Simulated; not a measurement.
**A family of layers: checkerboard layers**

Prototype: two atoms in one plane, at the corner and the centre of a square cell.

All-electron LAPW under PBE, scalar-relativistic, energies extrapolated to zero smearing. The layers were relaxed in their plane on PAW files from one prototype, symmetry kept; their stability wasn't tested. The level is the work function. Single points take 16 Å of vacuum, k spacings of 0.16 to 0.22 Å⁻¹ and smearing of 0.02 to 0.05 eV, without spin–orbit coupling or spin polarisation.

| layer | a (Å) | thickness (Å) | gap (eV) | level (eV) |
| --- | --- | --- | --- | --- |
| InBi | ? | 0.00 | 0.00 | ? |
| TlAs | 3.992 | 0.00 | 0.00 | 4.86 |
| BeSe | 3.263 | 0.00 | 0.00 | ? |
| HgSe | 3.855 | 0.00 | 0.00 | 5.32 |
| SnSe | 4.094 | 0.00 | 0.00 | 3.91 |

Question: Give the missing entry: row "BeSe", column "level (eV)".

Answer: 4.73.

Question: What belongs in the row "InBi", column "level (eV)"?

Answer: 4.52.

Question: Fill in "a (Å)" for the row "InBi".

Answer: 4.306.

Timing: 5 timed runs behind this (inputs of 2 atoms) needed 28 s to 1.9 min of wall time each (median 65 s), on 2 threads of various Arm Neoverse and Intel Xeon processors. The hosts were shared, so the times are rough. The program was a development build.
